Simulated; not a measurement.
Input:

Input:
```yaml
crystal:
  lattice:
    - [0.0, 1.7768244014, 1.7768244014]
    - [1.7768244014, 0.0, 1.7768244014]
    - [1.7768244014, 1.7768244014, 0.0]
  atoms:
    - { symbol: C, position: [0.5, 0.5, 0.5] }
    - { symbol: C, position: [0.75, 0.75, 0.75] }
kpoints:
  mp_grid: { grid: [13, 13, 13] }
  band_path:
    path:
      - [[0.0, 0.0, 0.0], [0.5, 0.0, 0.5], [0.625, 0.25, 0.625]]  # Γ-X-U
      - [[0.375, 0.375, 0.75], [0.0, 0.0, 0.0], [0.5, 0.5, 0.5], [0.5, 0.25, 0.75], [0.5, 0.0, 0.5]]  # K-Γ-L-W-X
      - [VBM, CBM]
    npoints: 18
basis: { xc_grid: 2 }
hamiltonian:
  xc: pbesol
  pseudopotentials: { paw: { folder: ./paw }, kind: paw }
scf:
  n_extra_bands: 8
  convergence: { dr2_threshold: 0.0000000001 }
  occupations: { method: fixed }
checkpoint: { write: static.run }
output:
  forces: true
  stress: true
  eigenvalues: true
  cutoff_correction: 700 eV
  dos:
    e_range: [-15.0, 12.0]
    de: 0.05
    nscf_kmesh: { grid: [20, 20, 20] }
    projected: { site_lists: { cell: [C] } }
```

Output (shortened):

```
Pseudopotential: C, paw, valence charge 4
Functional definition: PBEsol
Crystal: 2 atoms, lattice volume = 11.219 Å³
Basis set: ecut = 420 eV, 229 PW (Γ), exchange–correlation on 36×36×36 points (8 copies of the dense FFT grid, shifted against one another)
Bands: 12, of which v1, the nominal top of the filled ones, is band 4 counted from 1 (3 counted from 0)
Symmetry: 48 space group operations
Space group: Fd-3m (ITA 227), of the structure as read, at distance tolerance 2.2e-5 Å
k-points: 84 of 2197
SCF iter   1: F=—  HF=-493.919754 eV  |F-HF|=—  |Δ(HF+E_count)|=         —  Δρ=1.39e-1  dr2=1.50e0  ethr=3.10e-3  ⟨swp⟩=4.0  Hψ=4660  notcnv=0  defer=471
preconditioner: auto → none
SCF iter   2: F=—  HF=-493.397204 eV  |F-HF|=—  |Δ(HF+E_count)|=   5.23e-1  Δρ=5.44e-2  dr2=2.02e-1  ethr=3.10e-3  ⟨swp⟩=3.0  Hψ=2117  notcnv=0  defer=471
SCF iter   3: F=—  HF=-493.337312 eV  |F-HF|=—  |Δ(HF+E_count)|=   5.99e-2  Δρ=5.48e-3  dr2=1.04e-3  ethr=2.53e-3  ⟨swp⟩=3.0  Hψ=1267  notcnv=0  defer=487
SCF iter   4: F=—  HF=-493.337540 eV  |F-HF|=—  |Δ(HF+E_count)|=   2.27e-4  Δρ=1.55e-4  dr2=8.82e-7  ethr=1.30e-5  ⟨swp⟩=2.3  Hψ=996  notcnv=0  defer=501
SCF iter   5: F=—  HF=-493.337543 eV  |F-HF|=—  |Δ(HF+E_count)|=   3.50e-6  Δρ=4.40e-5  dr2=4.92e-8  ethr=1.10e-8  ⟨swp⟩=2.0  Hψ=1325  notcnv=0  defer=317
SCF iter   6: F=—  HF=-493.337543 eV  |F-HF|=—  |Δ(HF+E_count)|=   1.58e-8  Δρ=1.05e-5  dr2=3.23e-9  ethr=6.14e-10  ⟨swp⟩=2.0  Hψ=1091  notcnv=0  defer=315
SCF iter   7: F=—  HF=-493.337543 eV  |F-HF|=—  |Δ(HF+E_count)|=  8.34e-10  Δρ=3.61e-6  dr2=3.83e-10  ethr=4.04e-11  ⟨swp⟩=1.0  Hψ=758  notcnv=0  defer=315
SCF iter   8: F=-493.337543 eV  HF=-493.337543 eV  |F-HF|=6.25e-13  |Δ(HF+E_count)|=  1.03e-10  Δρ=2.64e-7  dr2=2.08e-12  ethr=1.25e-12  ⟨swp⟩=8.2  Hψ=4975  notcnv=0
SCF 1 converged in 8 iterations: F = -493.337543 eV  dr2 = 2.08e-12
NSCF: frozen V_eff on 16 k-points
NSCF: frozen V_eff on 16 k-points
NSCF: frozen V_eff on 16 k-points
NSCF: frozen V_eff on 13 k-points
NSCF: frozen V_eff on 7 k-points
NSCF: frozen V_eff on 10 k-points
NSCF: frozen V_eff on 11 k-points
NSCF: frozen V_eff on 7 k-points
NSCF: frozen V_eff on 10 k-points
NSCF: frozen V_eff on 9 k-points
NSCF: frozen V_eff on 2 k-points
NSCF: frozen V_eff on 11 k-points
NSCF: frozen V_eff on 6 k-points
NSCF: frozen V_eff on 10 k-points
NSCF: frozen V_eff on 11 k-points
NSCF: frozen V_eff on 11 k-points
NSCF: frozen V_eff on 1 k-points
NSCF: frozen V_eff on 7 k-points
NSCF: frozen V_eff on 5 k-points
NSCF: frozen V_eff on 4 k-points
NSCF: frozen V_eff on 2 k-points
NSCF: frozen V_eff on 129 k-points
NSCF: frozen V_eff on 256 k-points
SCF converged after 8 iterations
Free energy (F): -493.337543 eV
Harris-Foulkes:  -493.337543 eV  (|F-HF|=6.25e-13)
Internal energy: -493.337543 eV  (E = F + TS)
E sigma→0 (E₀):  -493.337543 eV
Estimated correction to a cutoff of 700 eV: -0.004476 eV
Fermi energy:    13.520765 eV
--- Per-component energies (eV) ---
  E_band       = 35.564812
  E_kinetic    = 179.953409
  E_local      = -108.832062  (includes V_loc(G=0)·N_el)
  E_nonlocal   = 45.993511
  E_hartree    = 25.850999
  E_xc         = -94.947084
  E_vxc        = -117.632576  (∫ρ·V_xc dr)
  E_paw        = -192.155348  (= ΣΔE_a)
  E_vpaw       = -15.619507  (= ΣTr[D̂ρ^β])
  E_aug_tail   = 0.000041  (compensation charges beyond the density's cutoff)
  E_ewald      = -349.243210
  E_core_change = 0.042201  (= ΣΔE_core)
  E_smearing   =  0.000000  (= −TS)
  E_closure    =  0.000000  (closes the sum)
  Σ components = -493.337543   (vs F -493.337543, Δ=0.00e0)
  [band-id]    e_kinetic+e_local+e_nonlocal+2·e_hartree+e_vxc+e_vpaw+e_augmentation_tail = 35.564814   (vs E_band 35.564812, Δ=1.59e-6)
--- Forces (eV/Å), atoms counted from 1 ---
  atom   1  C      0.00000000     0.00000000     0.00000000
  atom   2  C      0.00000000     0.00000000     0.00000000
  max |Σ_I F_I| component: 9.71e-17 eV/Å
--- Stress (GPa, compression-positive) ---
        0.006413       0.000000       0.000000
        0.000000       0.006413       0.000000
        0.000000       0.000000       0.006413
  P = ⅓ Tr σ = 0.0064 GPa (0.064 kbar)
--- Band table (eV; the first three rows and the last of 84) ---
  k-point 0: bands = ["-8.1587", "13.5208", "13.5208", "13.5208", "19.0903", "19.0903", "19.0903", "27.0586", "32.5623", "40.0822", "40.0822", "40.8207"]
  k-point 1: bands = ["-7.9930", "12.4382", "13.2357", "13.2357", "19.4619", "19.4619", "19.7328", "27.1851", "32.8453", "37.9968", "37.9968", "40.2098"]
  k-point 2: bands = ["-7.4978", "10.1411", "12.5951", "12.5951", "20.3000", "20.3000", "20.7816", "27.5504", "33.4756", "36.3939", "36.3939", "39.2652"]
  k-point 83: bands = ["0.6796", "2.1441", "4.6832", "5.6793", "23.5866", "23.7386", "25.7100", "26.9752", "33.8817", "35.6728", "42.8383", "44.7555"]
```

Cost: roughly 7 core-seconds on shared cores.

The cell was relaxed with PBEsol under the symmetry of its start.

Potentials: the earlier of the program's two PAW sets. The files were generated under PBE; for other functionals the program regenerates the frozen cores, and for LDA and PBEsol the local potential too.

The program is a plane-wave DFT code.
